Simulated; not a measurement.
Input file for the unnamed code:

Unnamed-code input:
```yaml
crystal:
  lattice:
    - [5.4571690479, 3.1506980188, 1.4785711784]
    - [-5.4571690479, 3.1506980188, 1.4785711784]
    - [0.0, -6.3013960377, 1.4785711784]
  atoms:
    - { symbol: S, position: [0.2460733414, 0.1420083831, 0.9114111947] }
    - { symbol: S, position: [0.9114111947, 0.2460733414, 0.1420083831] }
    - { symbol: S, position: [0.1420083831, 0.9114111947, 0.2460733414] }
    - { symbol: S, position: [0.7539266586, 0.8579916169, 0.0885888053] }
    - { symbol: S, position: [0.0885888053, 0.7539266586, 0.8579916169] }
    - { symbol: S, position: [0.8579916169, 0.0885888053, 0.7539266586] }
kpoints:
  mp_grid: { grid: [7, 7, 7] }
  band_path:
    path:
      - [[0.0, 0.0, 0.0], [0.5, 0.0, 0.0], [0.5, -0.5, 0.5], [0.2033711963, -0.7966288037, 0.2033711963]]  # Γ-L-T-P_0
      - [[0.2033711963, 0.2033711963, 0.2033711963], [0.0, 0.0, 0.0], [0.5, -0.5, 0.0]]  # P_2-Γ-F
      - [VBM, CBM]
    npoints: 22
hamiltonian:
  xc: r2scan
  pseudopotentials: { kind: paw }
scf:
  n_extra_bands: 12
  convergence: { dr2_threshold: 0.0000000001 }
  occupations: { method: fixed }
checkpoint: { write: static.run }
output:
  forces: true
  stress: true
  eigenvalues: true
  cutoff_correction: 700 eV
  dos:
    e_range: [-15.0, 12.0]
    de: 0.05
    nscf_kmesh: { grid: [11, 11, 11] }
    projected: { site_lists: { cell: [S] } }
```

Output (shortened):

```
Pseudopotentials: kind: paw
Pseudopotential: S, paw, valence charge 6
Functional definition: r2SCAN
Crystal: 6 atoms, lattice volume = 152.534 Å³
Basis set: ecut = 500 eV, 3893 PW (Γ), exchange–correlation on 192×192×192 points (64 copies of the dense FFT grid, shifted against one another)
Bands: 30, of which v1, the nominal top of the filled ones, is band 18 counted from 1 (17 counted from 0)
Symmetry: 6 space group operations
Space group: R-3 (ITA 148), of the structure as read, at distance tolerance 5.3e-5 Å
k-points: 60 of 343
PAW frozen core: S, regenerated for the run's functional
Initial wavefunctions: pseudopotential atomic-orbital guess
Eigensolver: davidson
Functional: x = r2scan, c = r2scan; τ floored in thin density (d = 2e-4 eV/Å³)
SCF iter   1: F=—  HF=-5434.560425 eV  |F-HF|=—  |Δ(HF+E_count)|=         —  Δρ=6.24e-3  dr2=6.00e-2  dr2_τ=9.37e-2  ethr=1.77e-3  ⟨swp⟩=4.9  Hψ=7427  notcnv=0  defer=585
all-band conjugate gradients solve this SCF's bands
preconditioner: auto → Resta (q_TF=auto, 2.145 Å⁻¹)
SCF iter   2: F=—  HF=-5434.587930 eV  |F-HF|=—  |Δ(HF+E_count)|=   2.75e-2  Δρ=3.17e-3  dr2=1.06e-2  dr2_τ=3.34e-4  ethr=1.67e-4  ⟨swp⟩=2.9  Hψ=3408  notcnv=0  defer=599
SCF iter   3: F=—  HF=-5434.585001 eV  |F-HF|=—  |Δ(HF+E_count)|=   2.93e-3  Δρ=6.20e-4  dr2=3.53e-4  dr2_τ=2.10e-5  ethr=2.96e-5  ⟨swp⟩=2.3  Hψ=2386  notcnv=0  defer=599
SCF iter   4: F=—  HF=-5434.585116 eV  |F-HF|=—  |Δ(HF+E_count)|=   1.15e-4  Δρ=1.02e-4  dr2=1.55e-5  dr2_τ=4.26e-7  ethr=9.80e-7  ⟨swp⟩=3.0  Hψ=2614  notcnv=0  defer=599
SCF iter   5: F=—  HF=-5434.585130 eV  |F-HF|=—  |Δ(HF+E_count)|=   1.42e-5  Δρ=1.52e-5  dr2=3.84e-7  dr2_τ=1.16e-8  ethr=4.31e-8  ⟨swp⟩=2.3  Hψ=2234  notcnv=0  defer=413
SCF iter   6: F=—  HF=-5434.585076 eV  |F-HF|=—  |Δ(HF+E_count)|=   5.41e-5  Δρ=2.14e-6  dr2=8.32e-9  dr2_τ=3.01e-10  ethr=1.07e-9  ⟨swp⟩=2.1  Hψ=2355  notcnv=0  defer=360
SCF iter   7: F=—  HF=-5434.585076 eV  |F-HF|=—  |Δ(HF+E_count)|=   6.76e-9  Δρ=2.85e-7  dr2=1.25e-10  dr2_τ=4.26e-12  ethr=2.31e-11  ⟨swp⟩=2.0  Hψ=2429  notcnv=0  defer=360
SCF iter   8: F=-5434.585076 eV  HF=-5434.585076 eV  |F-HF|=4.55e-12  |Δ(HF+E_count)|=  1.95e-10  Δρ=4.26e-8  dr2=2.09e-12  dr2_τ=1.08e-13  ethr=1.00e-12  ⟨swp⟩=13.6  Hψ=11363  notcnv=0
SCF 1 converged in 8 iterations: F = -5434.585076 eV  dr2 = 2.09e-12
NSCF: frozen V_eff on 40 k-points
NSCF: frozen V_eff on 40 k-points
NSCF: frozen V_eff on 40 k-points
NSCF: frozen V_eff on 40 k-points
NSCF: frozen V_eff on 40 k-points
NSCF: frozen V_eff on 40 k-points
NSCF: frozen V_eff on 40 k-points
NSCF: frozen V_eff on 8 k-points
NSCF: frozen V_eff on 3 k-points
NSCF: frozen V_eff on 21 k-points
NSCF: frozen V_eff on 11 k-points
NSCF: frozen V_eff on 18 k-points
NSCF: frozen V_eff on 8 k-points
NSCF: frozen V_eff on 18 k-points
NSCF: frozen V_eff on 8 k-points
NSCF: frozen V_eff on 18 k-points
NSCF: frozen V_eff on 8 k-points
NSCF: frozen V_eff on 8 k-points
NSCF: frozen V_eff on 135 k-points
NSCF: frozen V_eff on 226 k-points
SCF converged after 8 iterations
Free energy (F): -5434.585076 eV
Harris-Foulkes:  -5434.585076 eV  (|F-HF|=4.55e-12)
Internal energy: -5434.585076 eV  (E = F + TS)
E sigma→0 (E₀):  -5434.585076 eV
Estimated correction to a cutoff of 700 eV: -0.004987 eV
Fermi energy:    2.886171 eV
--- Per-component energies (eV) ---
  E_band       = -134.140979
  E_kinetic    = 633.905611
  E_local      = -1071.724306  (includes V_loc(G=0)·N_el)
  E_nonlocal   = 172.125079
  E_hartree    = 348.096753
  E_xc         = -545.264087
  E_vxc        = -562.111047  (∫ρ·V_xc dr)
  E_paw        = -3656.538491  (= ΣΔE_a)
  E_vpaw       = -30.460499  (= ΣTr[D̂ρ^β])
  E_aug_tail   = 0.000006  (compensation charges beyond the density's cutoff)
  E_vtau       = 27.930671  (kinetic-family band-sum trace: ∫τ·v_τ [+ j·A + Jᵃ·Aᵃ] dr)
  E_ewald      = -1314.527040
  E_core_change = -0.658601  (= ΣΔE_core)
  E_smearing   =  0.000000  (= −TS)
  E_closure    = 0.000000  (closes the sum)
  Σ components = -5434.585076   (vs F -5434.585076, Δ=0.00e0)
  [band-id]    e_kinetic+e_local+e_nonlocal+2·e_hartree+e_vxc+e_vpaw+e_augmentation_tail+e_vtau = -134.140978   (vs E_band -134.140979, Δ=9.60e-7)
--- Forces (eV/Å), atoms counted from 1 ---
  atom   1  S      0.00071520     0.00142300     0.00011269
  atom   2  S     -0.00158995    -0.00009212     0.00011269
  atom   3  S      0.00087476    -0.00133088     0.00011269
  atom   4  S     -0.00071520    -0.00142300    -0.00011269
  atom   5  S      0.00158995     0.00009212    -0.00011269
  atom   6  S     -0.00087476     0.00133088    -0.00011269
  max |Σ_I F_I| component: 1.84e-17 eV/Å
--- Stress (GPa, compression-positive) ---
        0.005625       0.000000       0.000000
        0.000000       0.005625       0.000000
        0.000000       0.000000       0.007342
  P = ⅓ Tr σ = 0.0062 GPa (0.062 kbar)
  The stress holds the Pulay correction. Without it, at fixed plane waves, as pw.x and ABINIT print it: P = -0.0113 GPa
  The stress includes an estimate of the error left by incomplete SCF convergence (largest component  0.0000 GPa …
--- Band table (eV; the first three rows and the last of 60) ---
  k-point 0: bands = ["-14.5434", "-12.5680", "-12.5680", "-9.1463", "-9.1463", "-6.1295", "-3.4875", "-3.2269", "-1.9761", "-1.9761", "-0.3402", "-0.2123", "-0.2123", "1.8690", "1.9358", "1.9358", "2.0322", "2.0322", "5.5110", "5.5110", "6.6891", "6.6891", "6.9145", "7.0607", "10.0125", "10.3230", "10.3230", "10.6048", "10.6702", "10.6702"]
  k-point 1: bands = ["-14.5156", "-12.5880", "-12.5676", "-9.1422", "-9.1049", "-6.1738", "-3.5117", "-3.1171", "-2.1090", "-2.0204", "-0.5139", "-0.3549", "-0.2500", "1.7112", "1.8459", "2.0989", "2.1390", "2.1729", "5.5177", "5.5282", "6.5907", "6.8281", "6.8613", "7.2387", "10.0234", "10.0991", "10.3879", "10.4470", "11.0313", "11.0550"]
  k-point 2: bands = ["-14.4509", "-12.6341", "-12.5667", "-9.1328", "-9.0104", "-6.2837", "-3.5412", "-2.9225", "-2.2722", "-2.0921", "-0.9496", "-0.5564", "-0.3648", "1.4903", "1.8093", "2.0326", "2.1630", "2.5529", "5.5909", "5.7051", "6.2918", "7.0448", "7.0784", "7.2943", "9.9464", "10.2146", "10.5685", "10.8659", "11.8100", "11.8572"]
  k-point 59: bands = ["-14.3155", "-12.7009", "-12.6914", "-9.0901", "-9.0704", "-5.9103", "-3.6499", "-2.5383", "-2.5012", "-2.0195", "-1.0269", "-0.8029", "-0.7308", "1.2567", "1.3263", "1.7509", "1.7950", "2.8862", "5.3366", "5.4127", "6.2861", "7.2567", "7.8496", "7.9122", "10.8739", "11.0316", "11.1598", "11.7543", "12.0659", "12.3176"]
  band table: 30 of 30 bands, residual norms ≤ 1.0e-3 eV
```

Cost: around 2.9 core-minutes (rough) on shared cores.

The workflow started from an entry of the Crystallography Open Database (COD), which files this formula under 8 space groups. It is not the phase usual at ambient conditions (space group No. 70). Symmetry was held in the r²SCAN relaxation; whether a distortion lowers the energy is not shown. A crystal of weakly bound molecules computed without a dispersion correction: the cell and the soft elastic constants depend strongly on that.

Potentials: the later of the program's two PAW sets.

The unnamed code is a plane-wave DFT program.
